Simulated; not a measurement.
Input:

ScF3:
```cif
data_F3Sc
_chemical_formula_sum 'Sc1 F3'
_space_group_name_H-M_alt 'P 1'
_space_group_IT_number 1
_cell_length_a 4.03341
_cell_length_b 4.03341
_cell_length_c 4.03341
_cell_angle_alpha 90.000
_cell_angle_beta 90.000
_cell_angle_gamma 90.000
loop_
_space_group_symop_operation_xyz
  'x, y, z'
loop_
_atom_site_label
_atom_site_type_symbol
_atom_site_fract_x
_atom_site_fract_y
_atom_site_fract_z
_atom_site_occupancy
Sc1 Sc 0.00000 0.00000 0.00000 1
F1 F 0.00000 0.00000 0.50000 1
F2 F 0.50000 0.00000 0.00000 1
F3 F 0.00000 0.50000 0.00000 1
```

This is the r²SCAN-relaxed structure.

All from r²SCAN in a plane-wave PAW code, unless another level is named. Predict the static dielectric constant ε0 (ions relaxed, cell fixed).

7.40.

Next, the electronic dielectric constant ε∞ (DFPT)?

2.12.

Next, the Born charges (a third of the trace)?

Sc +3.90, F -1.30 e.

Give the Bader charges.

Sc +2.29, F -0.76 e.

Space group Pm-3m (ReO3 type). The workflow started from a Materials Project entry (that database holds measured and hypothetical structures alike); the Crystallography Open Database files this formula in space group No. 221, but the cells were not matched. Its standing as an ambient phase is unchecked. The r²SCAN relaxation kept the symmetry of its start; phonons on a q-mesh show weakly imaginary modes. No spin polarisation was allowed.

Potentials: the earlier of the program's two PAW sets. The files were generated under PBE; for other functionals the program regenerates the frozen cores, and for LDA and PBEsol the local potential too.
